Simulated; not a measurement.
HgO in space group P3_121 (No. 152; Hg on 3b, O on 3a), the unnamed program at the LDA level (PAW), all energies at zero smearing, with the estimated change up to a 700 eV cutoff added, with one set of potentials and settings (totals compare only within such a set). Cell of 6 atoms (3 Hg, 3 O): -42227.457 eV.

| element | reference phase | E (eV/atom) |
|---|---|---|
| Hg | C2/m, 1 atoms in the cell | -13522.4424 |
| O | C2/m, 4 atoms in the cell, spin-polarised | -552.6518 |

Formation energy per atom, worked out: (-42227.457 − 3×(-13522.4424) − 3×(-552.6518))/6 = -0.362 eV/atom (-35 kJ per mol of atoms), at 0 K, without zero-point energy or fitted corrections.

The workflow started from a Materials Project entry (that database holds measured and hypothetical structures alike); the Crystallography Open Database copy checked does not list it. COD files the formula under space group No. 44, 62, so this cell is another polymorph or a model. Whether it is the stable phase at ambient conditions was not checked. The LDA relaxation kept the symmetry of its start; its stability against distortions is not shown here. A crystal of weakly bound chains computed without a dispersion correction: the cell and the soft elastic constants depend strongly on that. The references are the lowest solids computed at this level, not always the standard phases (solids in place of the gases). Spin–orbit coupling is left out wherever it is not named.

Potentials: the later of the program's two PAW sets.
